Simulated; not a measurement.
# Is this ZnS₂ stable against decomposition?

These are results of DFT PBE, scalar-relativistic, plane waves, PAW, not measurements. Settings: cutoff 420 eV, Γ-centred meshes spaced at most about 0.3 Å⁻¹, and about 0.25 Å⁻¹ or finer for metals (2π included), Gaussian smearing. No spin polarisation.

Energies over the elements count from the elements' standard structures at the same level, with no fitted energy shifts.

Temperature and zero-point effects are left out. The reference form of S is held partly by dispersion forces, which this level lacks.

The competitors are the elements and 1 reference phase of this chemical system (from databases or known types: ZnS), relaxed at the same level; other known phases may be missing.

The candidate was reached from: ErGa2 type (P6/mmm).

```
CELL_PARAMETERS angstrom
4.25741 0.00000 0.00000
-2.12871 3.68703 0.00000
0.00000 0.00000 3.37193
ATOMIC_POSITIONS crystal
Zn 0.00000 0.00000 0.00000
S 0.33333 0.66667 0.50000
S 0.66667 0.33333 0.50000
```

The lowest competing mixture at this composition:

```
phase      space group   source  share of atoms  ΔE_f (eV/atom)
    S                -  element          0.3333         -0.0011
  ZnS  F-43m (No. 216)      COD          0.6667          -0.822
```

The lowest database cell of S (-0.0011) lies slightly below the reference, hence the non-zero entry.

Question: What are the hull's energy here, the candidate's formation energy and its margin?

Answer: The hull lies at -0.548 eV/atom, the weighted sum of the last column. The candidate has 0.581 eV/atom, which is 1.13 eV/atom above it. The candidate matches no cell in the subsets of the Crystallography Open Database and the Materials Project at hand. The margin is far too high for a likely synthesis.
